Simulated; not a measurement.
Cs2YAgCl6:
```yaml
crystal:
  lattice:
    - [0.00000, 5.28653, 5.28653]
    - [5.28653, 0.00000, 5.28653]
    - [5.28653, 5.28653, 0.00000]
  atoms:
    - { symbol: Cs, position: [0.75000, 0.75000, 0.75000] }
    - { symbol: Cs, position: [0.25000, 0.25000, 0.25000] }
    - { symbol: Y, position: [0.50000, 0.50000, 0.50000] }
    - { symbol: Ag, position: [0.00000, 0.00000, 0.00000] }
    - { symbol: Cl, position: [0.74653, 0.25347, 0.25347] }
    - { symbol: Cl, position: [0.25347, 0.74653, 0.74653] }
    - { symbol: Cl, position: [0.25347, 0.74653, 0.25347] }
    - { symbol: Cl, position: [0.74653, 0.25347, 0.74653] }
    - { symbol: Cl, position: [0.25347, 0.25347, 0.74653] }
    - { symbol: Cl, position: [0.74653, 0.74653, 0.25347] }
```

Relaxed with PBEsol.

Question: Give charges and volumes of the independent atoms from Bader basins, the unnamed program at the PBEsol level (PAW).

Answer: 

```json
[
 {"atom": "Cs1", "Bader charge (e)": "+0.87", "Bader volume (Å³)": "37.9"},
 {"atom": "Y3", "Bader charge (e)": "+2.05", "Bader volume (Å³)": "13.8"},
 {"atom": "Ag4", "Bader charge (e)": "+0.59", "Bader volume (Å³)": "18.7"},
 {"atom": "Cl5", "Bader charge (e)": "-0.73", "Bader volume (Å³)": "31.2"}
]
```

Space group Fm-3m. The first step of the workflow began from a Materials Project structure, measured or hypothetical; the Crystallography Open Database copy checked does not list it. Whether it is the stable phase at ambient conditions was not checked. The PBEsol relaxation kept the symmetry of its start; whether a distortion lowers the energy is not shown. The run is not spin-polarised. Spin–orbit coupling is left out wherever it is not named.

Potentials: the later of the program's two PAW sets.
